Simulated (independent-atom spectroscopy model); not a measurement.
## Sc₃CoC₄: calculated X-ray and electron spectroscopy data

Density 4.52 g/cm³ (from a cell in the Crystallography Open Database); formula mass 242 g/mol; mass fractions Sc 55.8 %, Co 24.4 %, C 19.9 %.

**Photon attenuation.** Calculated by the mixture rule from the Elam, Ravel and Sieber tables (narrow beam).

| hν (keV) | μ/ρ (cm²/g) | half-value layer (mm) | photo (%) | coherent (%) | incoherent (%) |
| --- | --- | --- | --- | --- | --- |
| 5 | 393.1 | 0.00390 | 99.6 | 0.4 | 0.0 |
| 7.61 | 129.6 | 0.0118 | 99.1 | 0.9 | 0.1 |
| 9.96 | 101.9 | 0.0150 | 99.1 | 0.8 | 0.1 |
| 10 | 100.8 | 0.0152 | 99.1 | 0.8 | 0.1 |
| 17.48 | 21.59 | 0.0710 | 97.4 | 2.0 | 0.6 |
| 30 | 4.694 | 0.327 | 92.9 | 4.1 | 2.9 |
| 59.54 | 0.7554 | 2.03 | 72.9 | 8.4 | 18.7 |
| 100 | 0.2700 | 5.68 | 41.1 | 9.4 | 49.5 |
| 132 | 0.1887 | 8.13 | 24.9 | 8.1 | 67.1 |
| 300 | 0.1065 | 14.4 | 3.6 | 3.0 | 93.4 |

**Photoelectron survey.** Simulated without chemical shifts from Dirac-Slater cross sections, dipole angular factors and TPP-2M paths; analyser transmission is flat. The TPP-2M gap parameter is set to 0, which shortens the paths if the solid is an insulator. Listed are full shells bound by more than 14 eV, with kinetic energy above 150 eV and area above 1 % of the strongest (a doublet is listed only if both partners pass the cuts on binding and kinetic energy, and then whole if its stronger partner passes 1 %); Auger lines and the 2s levels of N, O and F are left out, and shallow levels are bands in real solids.

Conditions: photon energy 1486.7 eV, 54.7° between source and analyser.

| binding energy (eV) | assignment | relative intensity |
| --- | --- | --- |
| 18.0 | C 2s | 1.9 |
| 28.3 | Sc 3p | 19.6 |
| 51.1 | Sc 3s | 12.3 |
| 58.9 | Co 3p3/2 | 12.6 |
| 59.9 | Co 3p1/2 | 6.5 |
| 101.0 | Co 3s | 7.9 |
| 284.2 | C 1s | 34.6 |
| 398.7 | Sc 2p3/2 | 100.0 |
| 403.6 | Sc 2p1/2 | 51.3 |
| 498.0 | Sc 2s | 66.4 |
| 778.1 | Co 2p3/2 | 71.7 |
| 793.2 | Co 2p1/2 | 36.5 |
| 925.1 | Co 2s | 24.3 |

**X-ray optical constants.** With n = 1 − δ + iβ, δ and β are computed by summing Henke factors over the formula unit; they are rough near edges. The attenuation length counts photoabsorption alone, and no critical angle is given where β exceeds 0.3 δ.

```
hν (eV)          δ          β  attenuation length (μm)  critical angle (°)
  91.84  4.479e-02  1.822e-02                   0.0589                   –
   99.2  3.897e-02  1.620e-02                   0.0614                   –
    109  3.319e-02  1.352e-02                   0.0669                   –
    175  1.421e-02  4.880e-03                    0.116                   –
    183  1.308e-02  4.398e-03                    0.123                   –
 1486.7  3.988e-04  6.755e-05                    0.982                1.62
 6403.8  2.132e-05  1.481e-06                     10.4               0.374
17479.3  2.925e-06  5.376e-08                      105               0.139
22162.9  1.815e-06  2.127e-08                      209               0.109
```

The total electron density is 1.28 per Å³.

**Core-loss edges.** Calculated core-loss signals from Born partial cross sections, each subshell integrated from its own tabulated edge; fine structure, white lines and giant resonances are missing. Listed are K, p, d and f edges from 35 to 3200 eV; where a pair is split by more than 0.35 of the window only the lower edge is given, and overlap of windows is ignored.

Conditions: 200 keV beam, collection semi-angle 10 mrad, window 100 eV.

| edge (eV) | assignment | relative intensity | cross section (b) |
| --- | --- | --- | --- |
| 59 | Co M2,3 | 100.0 | 27900 |
| 284 | C K | 69.5 | 4840 |
| 399 | Sc L2,3 | 88.6 | 8240 |
| 778 | Co L2,3 | 6.4 | 1790 |
